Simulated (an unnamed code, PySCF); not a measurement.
A molecule has these computed properties:

| Quantity | Result |
|---|---|
| atomisation energy De (CCSD(T)/CBS(cc-pVQZ,cc-pV5Z), the unnamed code; geometry B3LYP-D3(BJ)/def2-TZVP (unnamed code). Frozen core, no spin-orbit coupling) | 93.5 kcal/mol |
| orbital gap (r2SCAN/def2-TZVPD, PySCF; gas phase, geometry PBE0-D3(BJ)/def2-TZVPD) | 6.93 eV |
| orbital gap (PBE/def2-TZVPD, PySCF; gas phase, geometry PBE-D3(BJ)/def2-TZVPD) | 6.04 eV |
| dipole moment (PBE/def2-TZVPD, PySCF; gas phase, geometry PBE-D3(BJ)/def2-TZVPD) | 0.83 D |
| atomisation energy (CCSD(T)/CBS(cc-pVQZ,cc-pV5Z) + [CCSDT(Q) - CCSD(T)]/cc-pV5Z + [CCSDTQ - CCSDT(Q)]/cc-pVTZ, the unnamed code; electronic, to ground-state atoms. No spin-orbit coupling) | 93.5 kcal/mol |
| mean static polarisability (r2SCAN/def2-TZVPD, PySCF; gas phase, geometry PBE0-D3(BJ)/def2-TZVPD) | 24.4 bohr³ |
| orbital gap (M06-2X/def2-TZVPD, PySCF; gas phase, geometry PBE-D3(BJ)/def2-TZVPD) | 10.13 eV |
| dipole moment (M06-2X/def2-TZVPD, PySCF; gas phase, geometry PBE-D3(BJ)/def2-TZVPD) | 0.90 D |
| mean static polarisability (M06-2X/def2-TZVPD, PySCF; gas phase, geometry PBE-D3(BJ)/def2-TZVPD) | 24.2 bohr³ |

Question: To which candidate do these values belong?
A) BrHg+ (SMILES [Br][Hg+])
B) HBr (SMILES Br)
C) BrCs (SMILES [Br][Cs])
D) H3BrSi (SMILES [SiH3]Br)

Answer: B, HBr (SMILES Br). The others differ: BrHg+ (SMILES [Br][Hg+]) has orbital gap 1.12 eV (PBE/def2-TZVPD, PySCF; gas phase, geometry r2SCAN-D4/def2-TZVP) and orbital gap 1.47 eV (r2SCAN/def2-TZVPD, PySCF; gas phase, geometry PBE0-D3(BJ)/def2-TZVP); BrCs (SMILES [Br][Cs]) has mean static polarisability 60.6 bohr³ (r2SCAN/def2-TZVPD, PySCF; gas phase, geometry B3LYP-D3(BJ)/def2-TZVPD) and orbital gap 3.77 eV (r2SCAN/def2-TZVPD, PySCF; gas phase, geometry B3LYP-D3(BJ)/def2-TZVPD); H3BrSi (SMILES [SiH3]Br) has mean static polarisability 50.5 bohr³ (r2SCAN/def2-TZVPD, PySCF; gas phase, geometry B3LYP-D3(BJ)/def2-TZVP) and mean static polarisability 49.9 bohr³ (M06-2X/def2-TZVPD, PySCF; gas phase, geometry B3LYP-D3(BJ)/def2-TZVP).

The unnamed code is a quantum-chemistry and plane-wave program.
